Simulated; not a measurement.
NaInSe2:
```cif
data_In3Na3Se6
_chemical_formula_sum 'Na3 Se6 In3'
_space_group_name_H-M_alt 'R-3m :H'
_space_group_IT_number 166
_space_group_name_Hall '-R 3 2"'
_cell_length_a 4.03787
_cell_length_b 4.03787
_cell_length_c 21.17044
_cell_angle_alpha 90.000
_cell_angle_beta 90.000
_cell_angle_gamma 120.000
loop_
_atom_site_label
_atom_site_type_symbol
_atom_site_symmetry_multiplicity
_atom_site_Wyckoff_symbol
_atom_site_fract_x
_atom_site_fract_y
_atom_site_fract_z
_atom_site_occupancy
Na1 Na 3 b 0.00000 0.00000 0.50000 1
Se1 Se 6 c 0.00000 0.00000 0.25978 1
In1 In 3 a 0.00000 0.00000 0.00000 1
```
(The calculation used a cell of 4 atoms; values per cell refer to that cell.)

Relaxed with PBE (plane waves, PAW). Indices refer to the conventional cell of R-3m, a = b = 4.038 Å, c = 21.170 Å, α = β = 90.00°, γ = 120.00°.

Q: Simulate the powder diffraction pattern (Cu Kα, λ = 1.54184 Å; lines above 1 %) up to 2θ = 90°.

A: Simulated powder pattern, Cu Kα, λ = 1.54184 Å (kinematic, ideal powder, no thermal factors, no anomalous dispersion; the 30 strongest lines at most, above 1 %, up to 2θ = 90°):

```json
[
 {"2θ (°)": "12.54", "d (Å)": "7.057", "I/Imax (%)": "46", "hkl": "(0003)"},
 {"2θ (°)": "25.82", "d (Å)": "3.450", "I/Imax (%)": "12", "hkl": "(1 0 -1 1)"},
 {"2θ (°)": "30.64", "d (Å)": "2.918", "I/Imax (%)": "100", "hkl": "(1 0 -1 4)"},
 {"2θ (°)": "33.23", "d (Å)": "2.696", "I/Imax (%)": "1.8", "hkl": "(0 1 -1 5)"},
 {"2θ (°)": "39.39", "d (Å)": "2.288", "I/Imax (%)": "14", "hkl": "(1 0 -1 7)"},
 {"2θ (°)": "42.86", "d (Å)": "2.110", "I/Imax (%)": "36", "hkl": "(0 1 -1 8)"},
 {"2θ (°)": "44.90", "d (Å)": "2.019", "I/Imax (%)": "35", "hkl": "(1 1 -2 0)"},
 {"2θ (°)": "46.80", "d (Å)": "1.941", "I/Imax (%)": "10", "hkl": "(1 1 -2 3)"},
 {"2θ (°)": "51.82", "d (Å)": "1.764", "I/Imax (%)": "5.7", "hkl": "(0 0 0 12)"},
 {"2θ (°)": "52.52", "d (Å)": "1.743", "I/Imax (%)": "1.7", "hkl": "(0 2 -2 1)"},
 {"2θ (°)": "54.42", "d (Å)": "1.686", "I/Imax (%)": "8.1", "hkl": "(0 1 -1 11)"},
 {"2θ (°)": "55.34", "d (Å)": "1.660", "I/Imax (%)": "18", "hkl": "(0 2 -2 4)"},
 {"2θ (°)": "61.23", "d (Å)": "1.514", "I/Imax (%)": "3.9", "hkl": "(0 2 -2 7)"},
 {"2θ (°)": "63.80", "d (Å)": "1.459", "I/Imax (%)": "11", "hkl": "(2 0 -2 8)"},
 {"2θ (°)": "66.22", "d (Å)": "1.411", "I/Imax (%)": "1.9", "hkl": "(0 0 0 15)"},
 {"2θ (°)": "70.94", "d (Å)": "1.328", "I/Imax (%)": "13", "hkl": "(1 1 -2 12)"},
 {"2θ (°)": "71.52", "d (Å)": "1.319", "I/Imax (%)": "1.3", "hkl": "(2 1 -3 1)"},
 {"2θ (°)": "73.13", "d (Å)": "1.294", "I/Imax (%)": "3.4", "hkl": "(2 0 -2 11)"},
 {"2θ (°)": "73.91", "d (Å)": "1.282", "I/Imax (%)": "15", "hkl": "(2 1 -3 4)"},
 {"2θ (°)": "77.06", "d (Å)": "1.238", "I/Imax (%)": "4.0", "hkl": "(1 0 -1 16)"},
 {"2θ (°)": "79.07", "d (Å)": "1.211", "I/Imax (%)": "3.8", "hkl": "(2 1 -3 7)"},
 {"2θ (°)": "81.38", "d (Å)": "1.182", "I/Imax (%)": "10", "hkl": "(1 2 -3 8)"},
 {"2θ (°)": "82.81", "d (Å)": "1.166", "I/Imax (%)": "5.7", "hkl": "(3 0 -3 0)"},
 {"2θ (°)": "83.59", "d (Å)": "1.157", "I/Imax (%)": "6.2", "hkl": "(1 1 -2 15)"},
 {"2θ (°)": "84.19", "d (Å)": "1.150", "I/Imax (%)": "1.9", "hkl": "(3 0 -3 3)+(0 3 -3 3)"}
]
```

The workflow started from an entry of the Crystallography Open Database (COD). Whether it is the stable phase at ambient conditions was not checked. The cell was relaxed with PBE under the symmetry of its start; its stability against distortions is not shown here.

Potentials: the later of the program's two PAW sets.
